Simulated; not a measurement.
This cell of MgO (space group P3m1) is off equilibrium:

```
MgO
1.0
    3.15723     0.00000     0.00000
   -1.57861     2.73424     0.00000
    0.00000     0.00000    14.99633
Mg O
6 6
Direct
  0.33333   0.66667   0.35178
  0.33333   0.66667   0.02052
  0.66667   0.33333   0.18614
  0.66667   0.33333   0.51802
  0.66667   0.33333   0.85239
  0.00000   0.00000   0.68615
  0.33333   0.66667   0.14846
  0.33333   0.66667   0.47976
  0.66667   0.33333   0.98147
  0.66667   0.33333   0.31409
  0.66667   0.33333   0.64710
  0.00000   0.00000   0.81413
```

Calculation: PBEsol (plane waves to 420 eV, PAW, scalar-relativistic). k mesh 9×9×2 (Γ-centred), Fermi-Dirac smearing 0.05 eV. E stands for the smeared free energy. Stress and pressure are positive under compression. MgO was relaxed with its symmetry unable to fall. The relaxation of MgO began in Cm and ended in this group. This structure of MgO comes from the Materials Project and wasn't matched to a measured cell, so whether it has been observed is unchecked; the measured ambient cells at hand have space group No. 225.

Task: What is the stress tensor (GPa)?

Result: 
```
   15.4      0.0      0.0
    0.0     15.4      0.0
    0.0      0.0     13.7
```
The pressure, a third of the trace, is 14.8 GPa.

Task: It is the relaxed cell scaled evenly to V/V₀ = 0.904, atoms relaxed where free. What is its energy relative to the relaxed cell?

Result: 48.7 meV/atom.

(Under strain, the slope of the energy per volume gives the stress and its curvature an elastic modulus.)
